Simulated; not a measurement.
Ca:
```
CELL_PARAMETERS angstrom
     -2.10849     2.10849     2.10849
      2.10849    -2.10849     2.10849
      2.10849     2.10849    -2.10849
ATOMIC_POSITIONS crystal
  Ca 0.00000 0.00000 0.00000
```

Relaxed with LDA in a plane-wave PAW code. Indices refer to the conventional cell of Im-3m, a = 4.2170 Å, b = 4.2170 Å, c = 4.2170 Å, α = 90.00°, β = 90.00°, γ = 90.00°.

Simulate the powder diffraction pattern (neutron, λ = 1.5401 Å; lines above 1 %) up to 2θ = 90°.

Simulated powder pattern, neutron, λ = 1.5401 Å (kinematic, ideal powder, no thermal factors, coherent scattering alone; the 30 strongest lines at most, above 1 %, up to 2θ = 90°):

```json
[
 {"2θ (°)": "29.93", "d (Å)": "2.982", "I/Imax (%)": "100", "hkl": "(110)"},
 {"2θ (°)": "42.84", "d (Å)": "2.108", "I/Imax (%)": "26", "hkl": "(200)"},
 {"2θ (°)": "53.14", "d (Å)": "1.722", "I/Imax (%)": "72", "hkl": "(211)"},
 {"2θ (°)": "62.19", "d (Å)": "1.491", "I/Imax (%)": "28", "hkl": "(220)"},
 {"2θ (°)": "70.54", "d (Å)": "1.334", "I/Imax (%)": "47", "hkl": "(310)"},
 {"2θ (°)": "78.48", "d (Å)": "1.217", "I/Imax (%)": "14", "hkl": "(222)"},
 {"2θ (°)": "86.20", "d (Å)": "1.127", "I/Imax (%)": "76", "hkl": "(321)"}
]
```

This is a known high-temperature phase of the composition, computed here at zero pressure and temperature. The cell was relaxed with LDA under the symmetry of its start; whether a distortion lowers the energy is not shown. The volume moved by -17 % from the start of the relaxation. The volume fell by over 15 % from the filed cell, which may lack light atoms or belong to other conditions.

Potentials: the later of the program's two PAW sets.
